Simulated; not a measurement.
**SiS2 with an S vacancy: Gradients and hyperfine constants around a point defect**

Defect: an S vacancy, cell charge +1, 23 atoms; a supercell of SiS2 (space group P2_1/c) built from a computed structure from the Materials Project (it need not be an observed phase), with all atoms left at the host's positions.

```
Si S
1.0
    -1.42981    7.94686    5.70307
     4.99417    0.00000    5.70307
     6.42398    7.94686    0.00000
Si S
8 15
Direct
  0.43025 0.18232 0.93428
  0.93025 0.68232 0.43428
  0.43428 0.45315 0.43025
  0.93428 0.95315 0.93025
  0.06975 0.31768 0.56572
  0.56975 0.81768 0.06572
  0.06572 0.04685 0.06975
  0.56572 0.54685 0.56975
  0.94811 0.56627 0.65511
  0.15511 0.83051 0.94811
  0.65511 0.33051 0.44811
  0.05189 0.43373 0.34489
  0.55189 0.93373 0.84489
  0.34489 0.66949 0.55189
  0.84489 0.16949 0.05189
  0.19417 0.29000 0.95227
  0.69417 0.79000 0.45227
  0.95227 0.06357 0.69417
  0.45227 0.56357 0.19417
  0.30583 0.21000 0.54773
  0.80583 0.71000 0.04773
  0.54773 0.43643 0.80583
  0.04773 0.93643 0.30583
```

Sites (sets of like atoms) are named by element and the number of their first atom in this list.

The vacancy sits at fractional position (0.4481, 0.0663, 0.1551).

Method: Kohn–Sham DFT, PBE, plane waves and PAW, scalar-relativistic, collinear spin, 420 eV cutoff, Γ-centred 3×3×3 k-points, Fermi–Dirac smearing 0.01 eV, cell charge +1. Start moments as typed (μB): 0.5 0 0 0 0 0.5 0 0 0 0 0 0 0 0 0 0 0 0 0 0 0 0 0 by atom.

V_zz is the principal component of the electric field gradient with the largest magnitude, η = (V_xx − V_yy)/V_zz and C_Q = eQV_zz/h.

Moments used: Q(33S) = -69.40 mb. A dash for C_Q marks nuclei without such a moment.

A_iso = (2μ₀/3) g_e μB g_N μN ρ_s(0)/(2S h), the Fermi-contact part, from the all-electron spin density at the nucleus; none is given for heavy atoms that carry spin.

The last gradient column comes from a run on the pure host: its own cell of 12 atoms at the same lattice, PBE, 5×4×5 k-points, atoms as given. Small differences can come from the two k-meshes. The host run has forces up to 0.3 eV/Å, so its positions are off equilibrium and its gradients hang on them.

Q: What gradients do the nuclei at and around the defect feel?

A: The cell carries 1 unpaired electron (S = 1/2).

| site | atoms alike | distance (Å) | V_zz (10²¹ V/m²) | η | C_Q (MHz) | V_zz (η) in the pure host | m (μB) | A_iso (MHz) |
| --- | --- | --- | --- | --- | --- | --- | --- | --- |
| Si6 | 1 | 2.13 | 3.45 | 0.22 | – | 0.70 (0.64) | 0.07 | -119.3 (29Si) |
| Si1 | 1 | 2.14 | 4.06 | 0.12 | – | 0.70 (0.64) | 0.06 | -101.5 (29Si) |
| S13 | 1 | 3.25 | -15.65 | 0.06 | 26.3 | -12.97 (0.66) | 0.12 | -8.8 (33S) |
| S22 | 1 | 3.38 | -15.64 | 0.99 | 26.2 | -13.77 (0.76) | 0.01 | 10.8 (33S) |
| S21 | 1 | 3.58 | -14.12 | 0.69 | 23.7 | -13.77 (0.76) | 0.04 | 1.3 (33S) |
| S16 | 1 | 3.64 | -11.78 | 0.86 | 19.8 | -13.77 (0.76) | 0.05 | 2.2 (33S) |
| Si2 | 1 | 5.52 | 0.70 | 0.69 | – | 0.70 (0.64) | 0.00 | 1.5 (29Si) |
| S9 | 1 | 5.88 | -12.91 | 0.67 | 21.7 | -12.97 (0.66) | 0.00 | 1.3 (33S) |

The nearest sites are listed, then the nearest (where missing) and the farthest of each element: 8 of 23 sites, with |V_zz| up to 13.70 on the others.

Against the pure host, among the host's own atoms, the gradient tensor moves most on S16 at 3.64 Å, by 7.94 along its most changed direction (V_zz from -13.77 to -11.78); on S9, the farthest listed (5.88 Å), it moves by 0.22. On Si6 the largest value lies along another axis than in the host, so the two V_zz can't be compared directly.

The defect repeats with the cell of 23 atoms, so it feels its images. Si2 and S9 lie about as near to a second image as to the first, so V_zz and η there (zeros too) aren't those beside a lone defect. A uniform background compensates the cell's charge. With a gap of 0.5 eV on this mesh, small gradients can still move by 0.1 × 10²¹ V/m² or more as the k-mesh gets denser. The neighbours have not yet relaxed around the defect (largest force 1.1 eV/Å), and relaxing can change the values around it severalfold. Where η is near 1 the sign of V_zz means little. Semilocal functionals spread defect spins too far and underestimate core polarisation.

Run times: of two timed runs behind this (inputs of 12 to 23 atoms), the shorter took 45 s of wall time and the longer 76 s, on 1 to 4 threads of Arm Neoverse V1 or Arm Neoverse V2. Launch command of the longer: `dft run input.yaml --threads 4 --pin off --max-ram 8192MiB --backend cpu --events-out ev --progress --plain --runs-dir out`. The machines were shared with other jobs. The program was a development build.
